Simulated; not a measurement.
ZnGe2O:
```cif
data_Ge2OZn
_chemical_formula_sum 'Zn1 O1 Ge2'
_space_group_name_H-M_alt 'P 1'
_space_group_IT_number 1
_cell_length_a 6.50064
_cell_length_b 6.50064
_cell_length_c 6.50064
_cell_angle_alpha 32.701
_cell_angle_beta 32.701
_cell_angle_gamma 32.701
loop_
_space_group_symop_operation_xyz
  'x, y, z'
loop_
_atom_site_label
_atom_site_type_symbol
_atom_site_fract_x
_atom_site_fract_y
_atom_site_fract_z
_atom_site_occupancy
Zn1 Zn 0.97722 0.97722 0.97722 1
O1 O 0.86869 0.86869 0.86869 1
Ge1 Ge 0.52092 0.52092 0.52092 1
Ge2 Ge 0.38313 0.38313 0.38313 1
```

Relaxed with r²SCAN.

Tabulate the valence density and the electron localisation function along the shortest Zn–O contact (2.00 Å), r²SCAN (plane waves, PAW).



| distance from Zn (Å) | density (e/Å³) | ELF |
|---|---|---|
| 0.20 | 30.12 | 0.00 |
| 0.30 | 17.70 | 0.00 |
| 0.40 | 8.81 | 0.01 |
| 0.50 | 4.01 | 0.02 |
| 0.60 | 1.89 | 0.05 |
| 0.70 | 1.05 | 0.09 |
| 0.80 | 0.70 | 0.12 |
| 0.90 | 0.57 | 0.14 |
| 1.00 | 0.57 | 0.24 |
| 1.10 | 0.68 | 0.45 |
| 1.20 | 0.92 | 0.69 |
| 1.30 | 1.34 | 0.82 |
| 1.40 | 2.04 | 0.85 |
| 1.50 | 3.13 | 0.83 |
| 1.60 | 4.55 | 0.77 |
| 1.70 | 6.08 | 0.65 |
| 1.80 | 7.41 | 0.49 |

The density is the valence pseudo-density with augmentation charge, so density and ELF within about 1 Å of a nucleus are not all-electron values.

Space group R3m. The start of the workflow was typed in or built on a structure type; neither database checked (COD, Materials Project) lists it. Its standing as an ambient phase is unchecked. The r²SCAN relaxation kept the symmetry of its start; its stability against distortions is not shown here. The volume moved by 23 % from the start of the relaxation.

Potentials: the earlier of the program's two PAW sets. The files were generated under PBE; for other functionals the program regenerates the frozen cores, and for LDA and PBEsol the local potential too.
